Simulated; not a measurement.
MgTiNO:
```xyz
8
Lattice="2.9514 0.0000 0.0000 0.0000 2.9514 0.0000 0.0000 0.0000 8.6153" Properties=species:S:1:pos:R:3 pbc="T T T"
Ti     1.4757     0.0000     7.6210
N      0.0000     1.4757     7.5275
Ti     0.0000     1.4757     0.9942
N      1.4757     0.0000     1.0878
Mg     1.4757     0.0000     3.2424
O      0.0000     1.4757     3.2494
Mg     0.0000     1.4757     5.3729
O      1.4757     0.0000     5.3658
```

Relaxed with PBEsol.

Task: Decompose the optical modes at the zone centre into irreducible representations, and say which are infrared and Raman allowed.

Result: Point group 4/mmm: Γ_opt = 4A1g + 3A2u + 4Eg + 3Eu. Infrared: A2u, Eu. Raman: A1g, Eg.

Task: Assign frequencies (DFPT, DFT-PBEsol with PAW potentials).

Result: Eu 191, Eg 209, A2u 251, Eg 268, A1g 342, A1g 367, A2u 391, Eu 435, Eg 453, A1g 521, Eg 528, Eu 562, A1g 579, A2u 585 cm⁻¹.

Space group P4/nmm. The start of the workflow was typed in or built on a structure type; neither database checked (COD, Materials Project) lists it. Its standing as an ambient phase is unchecked. The PBEsol relaxation kept the symmetry of its start; whether a distortion lowers the energy is not shown. The workflow began spin-polarised and lost its moments. The compound may be a true metal, but semilocal functionals without U, or a wrong spin order, can also close a gap. As this level gives no gap, phonon frequencies hold no LO–TO term and depend on the k-mesh and smearing (Fermi–Dirac, 0.1 eV here).

Potentials: the earlier of the program's two PAW sets. The files were generated under PBE; for other functionals the program regenerates the frozen cores, and for LDA and PBEsol the local potential too.
